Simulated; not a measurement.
NaCl:
```xyz
2
Lattice="3.3689 0.0000 0.0000 0.0000 3.3689 0.0000 0.0000 0.0000 3.3689" Properties=species:S:1:pos:R:3 pbc="T T T"
Na     0.0000     0.0000     0.0000
Cl     1.6844     1.6844     1.6844
```

x, y and z are the axes in which the lattice vectors are written.

Give the high-frequency dielectric tensor and the Born effective charge tensors of the independent atoms from DFPT, LDA in a plane-wave PAW code.


ε∞:
```
2.89  0.00  0.00
0.00  2.89  0.00
0.00  0.00  2.89
```
Z* of atom 1 (Na), rows: field, columns: displacement, in e:
```
1.17  0.00  0.00
0.00  1.17  0.00
0.00  0.00  1.17
```
Z* of atom 2 (Cl), rows: field, columns: displacement, in e:
```
-1.17   0.00   0.00
 0.00  -1.17   0.00
 0.00   0.00  -1.17
```


Space group Pm-3m (CsCl type). This is a known high-pressure phase of the composition, computed here at zero pressure and temperature. The LDA relaxation kept the symmetry of its start. At this level the phase is dynamically unstable (imaginary phonons).

Potentials: the earlier of the program's two PAW sets. The files were generated under PBE; for other functionals the program regenerates the frozen cores, and for LDA and PBEsol the local potential too.
